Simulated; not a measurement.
# How far is this Zn₂CdSe₃ from the hull?

Method: DFT PBE, scalar-relativistic, plane waves, PAW. All cells share a 420 eV cutoff and Γ-centred k meshes spaced about 0.3 Å⁻¹ or finer (0.25 for metals, 2π included). No spin polarisation.

Energies over the elements count from the elements' standard structures at the same level, with no fitted energy shifts.

These are static total energies at zero pressure. The reference form of Se is held partly by dispersion forces, which this level lacks.

The competitors are the elements and 9 reference phases of this chemical system (from databases or known types, among them CdSe, CdSe2, Zn3Cd, Zn3CdSe4, Zn4CdSe5, ZnCd3Se4, ZnCdSe2, ZnSe), relaxed at the same level; other known phases may be missing.

The candidate was reached from: a cell proposed by chemical analogy.

```cif
data_structure
_symmetry_space_group_name_H-M 'Cmc2_1'
_symmetry_Int_Tables_number 36
_cell_length_a 12.4694
_cell_length_b 7.2038
_cell_length_c 6.7996
_cell_angle_alpha 90.000
_cell_angle_beta 90.000
_cell_angle_gamma 90.000
_cell_volume 610.79
loop_
_atom_site_label
_atom_site_type_symbol
_atom_site_symmetry_multiplicity
_atom_site_Wyckoff_symbol
_atom_site_fract_x
_atom_site_fract_y
_atom_site_fract_z
_atom_site_occupancy
Zn1 Zn 8 b 0.33046 0.16357 0.00014 1
Cd1 Cd 4 a 0.50000 0.67250 0.00054 1
Se1 Se 8 b 0.67651 0.84275 0.13369 1
Se2 Se 4 a 0.50000 0.31424 0.10681 1
```

Question: Into what would it decompose?

Answer: Its formation energy is -0.680 eV/atom. The lowest competing mixture at this composition is this:

| phase | space group | source | share of atoms | ΔE_f (eV/atom) |
| --- | --- | --- | --- | --- |
| CdSe | F-43m (No. 216) | Materials Project | 0.3333 | -0.633 |
| ZnSe | F-43m (No. 216) | Materials Project | 0.6667 | -0.713 |

The mixture lies at -0.686 eV/atom, and the candidate lies 6 meV/atom above it. The candidate matches no cell in the subsets of the Crystallography Open Database and the Materials Project at hand. Such a margin is small enough for a metastable phase. Phonons aren't part of this comparison.
